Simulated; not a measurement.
CeRh in space group Cmcm (No. 63; Ce on 4c, Rh on 4c), plane-wave PAW PBE, all energies at zero smearing, with the estimated change up to a 700 eV cutoff added, with one set of potentials and settings (totals compare only within such a set). Cell of 4 atoms (2 Ce, 2 Rh): -25959.956 eV.

```csv
element,reference phase,E (eV/atom)
Ce,"Fm-3m, 1 atoms in the cell",-6575.5970
Rh,"Fm-3m, 1 atoms in the cell",-6402.8911
```

Formation energy per atom, worked out: (-25959.956 − 2×(-6575.5970) − 2×(-6402.8911))/4 = -0.745 eV/atom (-72 kJ per mol of atoms), at 0 K, without zero-point energy or fitted corrections.

The workflow started from a Materials Project entry (that database holds measured and hypothetical structures alike); the Crystallography Open Database copy checked does not list it. Whether it is the stable phase at ambient conditions was not checked. The PBE relaxation kept the symmetry of its start; whether a distortion lowers the energy is not shown. The workflow began spin-polarised and lost its moments. The 4f shell is in the valence. No Hubbard U is applied. The references are the lowest solids computed at this level, not always the standard phases. Scalar-relativistic: spin–orbit coupling is off unless named, which matters more the heavier the elements.

Potentials: the later of the program's two PAW sets.
